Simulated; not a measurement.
BaO:
```
CELL_PARAMETERS angstrom
      0.00000     2.76562     2.76562
      2.76562     0.00000     2.76562
      2.76562     2.76562     0.00000
ATOMIC_POSITIONS crystal
  Ba 0.00000 0.00000 0.00000
  O  0.50000 0.50000 0.50000
```

This is the HSE06-relaxed structure.

Problem. All from DFT-HSE06 with PAW potentials, unless another level is named. Estimate the band gap.

Solution. 3.30 eV (direct).

Problem. What about the valence-band maximum?

Solution. at X.

Space group Fm-3m (rock salt). The HSE06 relaxation kept the symmetry of its start. The hybrid was solved on a coarse mesh, the path and, where they were found, the r²SCAN edge points; its band edges are the extreme levels among these. Scalar-relativistic: spin–orbit coupling is off unless named, which matters more the heavier the elements.

Potentials: the later of the program's two PAW sets.
